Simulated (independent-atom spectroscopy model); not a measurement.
**YCl: microprobe k-ratios**

Material: YCl, density 3.692 g/cm³ (from a cell in the Crystallography Open Database). k-ratios are calculated against notional pure-element standards by Monte Carlo with 8000 tracks; absorption is included, secondary fluorescence is not, and H to Be give no line.

Input settings:

```yaml
task: "epma"
elements: ["Y", "Cl"]
counts: [1, 1]
density: 3.692   # g/cm^3
beam_energy: 5.0   # keV
take_off_angle: 52.5   # deg
```

Beam 5 keV at normal incidence, take-off angle 52.5°.

| line | mass share (%) | k-ratio | k / mass fraction | escaping fraction | mean depth (nm) |
| --- | --- | --- | --- | --- | --- |
| Y Lα | 71.5 | 0.663 | 0.93 | 0.98 | 63 |
| Cl Kα | 28.5 | 0.326 | 1.14 | 0.96 | 53 |

Run: 0.20 s of CPU time on 1 thread of Intel(R) Xeon(R) Processor @ 2.60GHz (shared host), peak memory 0.87 GiB. The time includes the standards where they had not yet been cached.
